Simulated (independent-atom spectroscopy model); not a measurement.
## X-ray reflectivity of Si / WSe₂ / MgO

Simulated: specular X-ray reflectivity by Parratt recursion with Névot-Croce roughness and Henke factors; no beam divergence or background; θ is the grazing angle of incidence, not 2θ. Photon energy 10000 eV; layers from the top.

```csv
layer,density (g/cm³),thickness (nm),roughness of its top (nm)
Si,2.2,33.1,0.72
WSe₂,8.57,10.9,0.31
MgO,3.58,substrate,0.23
```

(θ (°), log₁₀ R): (0.070, -0.01), (0.090, -0.01), (0.110, -0.01), (0.130, -0.01), (0.150, -0.02), (0.170, -0.04), (0.190, -0.21), (0.210, -0.11), (0.230, -0.12), (0.250, -0.28), (0.270, -0.26), (0.290, -0.29), (0.310, -0.52), (0.330, -0.77), (0.350, -0.81), (0.370, -1.03), (0.390, -1.63), (0.410, -2.42), (0.430, -2.45), (0.450, -2.47), (0.470, -2.12), (0.490, -2.05), (0.510, -2.29), (0.530, -2.27), (0.550, -1.99), (0.570, -1.97), (0.590, -2.22), (0.610, -2.58), (0.630, -2.55), (0.650, -2.52), (0.670, -2.82), (0.690, -3.55), (0.710, -5.13), (0.730, -5.42), (0.750, -3.66), (0.770, -3.08), (0.790, -2.93), (0.810, -3.05), (0.830, -3.17), (0.850, -2.99)

The reflectivity stays below one half from 0.31° on. Away from its ends the grid shows 6 minima deeper than 0.02 in log₁₀ R, and log₁₀ R is -3.0 at 0.85°.
